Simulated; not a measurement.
# Is this Zn₄SO₃ stable against decomposition?

These are results of an electronic-structure code, DFT PBE, scalar-relativistic, plane waves, PAW, not measurements. All cells share a 420 eV cutoff and Γ-centred k meshes spaced at most about 0.3 Å⁻¹ (about 0.25 or finer for metals, 2π included). No spin polarisation.

The zero of energy is the elements' standard structures at the same level (O₂ as a molecule); no fitted shifts are applied.

Temperature and zero-point effects are left out. The reference form of S is held partly by dispersion forces, which this level lacks.

The competitors are the elements and 13 reference phases of this chemical system (from databases or known types, among them S3O4, S8O, SO2, SO3, SO4, Zn3S2O9, Zn5O12, ZnO), relaxed at the same level; other known phases may be missing.

The candidate was reached from: S and O ordered on wurtzite sites.

```
Zn S O
1.0
     3.42370    0.00000    0.00000
    -1.71185    2.96501    0.00000
     0.00000    0.00000   11.10118
Zn S O
4 1 3
Direct
  0.66667 0.33333 0.03205
  0.66667 0.33333 0.49178
  0.00000 0.00000 0.26205
  0.00000 0.00000 0.72330
  0.00000 0.00000 0.93561
  0.66667 0.33333 0.21123
  0.66667 0.33333 0.67205
  0.00000 0.00000 0.44194
```

Question: Into what would it decompose?

Answer: Its formation energy is -1.176 eV/atom. The lowest competing mixture at this composition is this:

| phase | space group | source | share of atoms | ΔE_f (eV/atom) |
| --- | --- | --- | --- | --- |
| ZnO | P6_3mc (No. 186) | COD | 0.7500 | -1.424 |
| ZnS | F-43m (No. 216) | COD | 0.2500 | -0.822 |

The mixture lies at -1.274 eV/atom, and the candidate lies 98 meV/atom above it. The candidate matches no cell in the subsets of the Crystallography Open Database and the Materials Project at hand. It is metastable at best. Whether it is a true minimum wasn't tested by phonons.
